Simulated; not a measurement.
**TiPbO3 (cubic perovskite), energy against volume**

TiPbO3 (cubic perovskite)

Space group Pm-3m (No. 221); a = 3.967 Å, b = 3.967 Å, c = 3.967 Å, α = 90.00°, β = 90.00°, γ = 90.00°

| atom | site | symmetry | x | y | z |
|---|---|---|---|---|---|
| Pb | 1a | m-3m | 0.0000 | 0.0000 | 0.0000 |
| Ti | 1b | m-3m | 0.5000 | 0.5000 | 0.5000 |
| O | 3c | 4/mm.m | 0.0000 | 0.5000 | 0.5000 |

Equation-of-state scan: isotropic scaling of the cell above, V₀ being its volume. Symmetry pins the atoms to their sites.

Calculation: PBE (plane waves to 420 eV, PAW, scalar-relativistic). k mesh 8×8×8 (Γ-centred), Fermi-Dirac smearing 0.05 eV. E stands for the smeared free energy. Stress and pressure are positive under compression. Spin-orbit coupling is left out, though Pb is heavy. The PAW data are the program's earlier set. This is a high-temperature form of TiPbO3. TiPbO3 is run without spin polarisation. TiPbO3 was relaxed with its symmetry unable to fall. The zero of ΔE is the relaxed starting cell.

```
a (Å)   ΔE (eV/atom)  P (GPa)
------  ------------  -------
3.7426        0.2368     44.5
3.8011        0.1225     29.4
3.8578        0.0503     17.4
3.9129        0.0116      7.7
3.9665        0.0000      0.0
4.0187        0.0100     -6.2
4.0696        0.0375    -11.2
4.1192        0.0789    -15.2
4.1677        0.1315    -18.4
```

Summary:

```yaml
pressure_at_the_smallest_volume: 44.5 GPa
energy_cost_of_the_largest_compression: 236.8 meV/atom
energy_cost_of_the_largest_expansion: 131.5 meV/atom
Bulk modulus B₀ (third-order Birch-Murnaghan fit): 173 GPa
Pressure derivative B₀′ (fit): 4.5
equilibrium_volume_of_the_fit: 12.48 Å³/atom
Pressure for 5 % compression (fit): 9.9 GPa
```

The 9 points together took very roughly 40 core-seconds.

(A scan under strain: stresses follow from slopes of the energy per volume, elastic moduli from its curvatures.)
